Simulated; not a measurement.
Here is the system:

AlN:
Space group F-43m (No. 216); a = b = c = 4.377 Å, α = β = γ = 90.00°

| atom | site | symmetry | x | y | z |
|---|---|---|---|---|---|
| Al | 4a | -43m | 0.0000 | 0.0000 | 0.0000 |
| N | 4d | -43m | 0.7500 | 0.7500 | 0.7500 |
(The calculation used a cell of 2 atoms; values per cell refer to that cell.)

This is the PBEsol-relaxed structure.

Q: All from plane-wave PAW PBEsol, unless another level is named. Estimate the Born charges (a third of the trace).

A: Al +2.55, N -2.55 e.

Q: And the electronic dielectric constant ε∞ (DFPT)?

A: 4.65.

The PBEsol relaxation kept the symmetry of its start.

Potentials: the earlier of the program's two PAW sets. The files were generated under PBE; for other functionals the program regenerates the frozen cores, and for LDA and PBEsol the local potential too.
